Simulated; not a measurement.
KNbO3:
```xyz
5
Lattice="4.0265 0.0000 0.0000 0.0000 4.0265 0.0000 0.0000 0.0000 4.0265" Properties=species:S:1:pos:R:3 pbc="T T T"
K      2.0132     2.0132     2.0132
Nb     0.0000     0.0000     0.0000
O      0.0000     2.0132     0.0000
O      2.0132     0.0000     0.0000
O      0.0000     0.0000     2.0132
```

This is the PBE-relaxed structure.

**Question.** All from the unnamed program at the PBE level (PAW), unless another level is named. Give the electron effective mass with spin–orbit coupling, band 1 of 2 at the edge.

**Answer.** 0.76 along [100], 0.52 along [110], 0.42 along [111] (mₑ).

**Question.** Give the electron effective mass, band 1 of 3 at the edge.

**Answer.** 8.9 along [100], 0.60 along [110], 0.46 along [111] (mₑ).

**Question.** Next, the gap with spin–orbit coupling?

**Answer.** 1.49 eV.

Space group Pm-3m (cubic perovskite). This is a known high-temperature phase of the composition, computed here at zero pressure and temperature. The cell was relaxed with PBE under the symmetry of its start. At this level the phase is dynamically unstable (imaginary phonons). The run is not spin-polarised. Scalar-relativistic: spin–orbit coupling is off unless named, which matters more the heavier the elements.

Potentials: the later of the program's two PAW sets.
